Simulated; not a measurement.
Problem. TiO (rock salt, space group No. 225) is relaxed with PBE (plane waves, PAW). What lattice parameters of the conventional cell result?

Solution. a = 4.281 Å.

Problem. Is it a metal or does it have a gap at this level?

Solution. No gap at this level.

Space group Fm-3m (rock salt). The workflow started from an entry of the Crystallography Open Database (COD), which files this formula under 2 space groups. Whether it is the stable phase at ambient conditions was not checked. The PBE relaxation kept the symmetry of its start; its stability against distortions is not shown here. No spin polarisation was allowed. Without spin polarisation and U, an open-shell compound can come out a false metal.

Potentials: the later of the program's two PAW sets.
